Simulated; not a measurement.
MoSe2 (CdI2 type, P-3m1), PBE in a plane-wave PAW code, all energies at zero smearing, with the estimated change up to a 700 eV cutoff added, with one set of potentials and settings (totals compare only within such a set). Cell of 3 atoms (1 Mo, 2 Se): -15895.533 eV.

```csv
element,reference phase,E (eV/atom)
Mo,"Im-3m, 1 atoms in the cell",-4956.0212
Se,"P3_121, 3 atoms in the cell",-5469.0798
```

Formation energy per atom, worked out: (-15895.533 − 1×(-4956.0212) − 2×(-5469.0798))/3 = -0.451 eV/atom (-43 kJ per mol of atoms), at 0 K, without zero-point energy or fitted corrections.

The cell is a constructed one: a structure type filled with these elements; the Crystallography Open Database copy checked does not list it. It is not the phase usual at ambient conditions (space group No. 194). The PBE relaxation kept the symmetry of its start; its stability against distortions is not shown here. The run is not spin-polarised. A crystal of weakly bound layers computed without a dispersion correction: the cell and the soft elastic constants depend strongly on that. The references are the lowest solids computed at this level, not always the standard phases.

Potentials: the later of the program's two PAW sets.
